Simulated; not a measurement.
MgSe (rock salt, space group No. 225) at seven volumes, DFT-PBE with PAW potentials, scaled uniformly. One row is withheld.

```
V (Å³/atom)  P (GPa)
-----------  -------
19.011             ?
19.638          4.26
20.265          1.96
20.892          0.00
21.518         -1.69
22.145         -3.13
22.772         -4.37
```

### Question
Fit the shown pressures and predict the withheld one.

### Answer
P = (3/2)B₀(x^(7/2) − x^(5/2))[1 + (3/4)(B′ − 4)(x − 1)] with x = (V₀/V)^(2/3). Least squares on the six rows gives V₀ = 20.891 Å³/atom, B₀ = 60.6 GPa, B′ = 4.15. At V = 19.011, x = 1.0649 and P = 6.95 GPa. The run itself gave 6.94 GPa.

Space group Fm-3m (rock salt). The cell was relaxed with PBE under the symmetry of its start.

Potentials: the later of the program's two PAW sets.
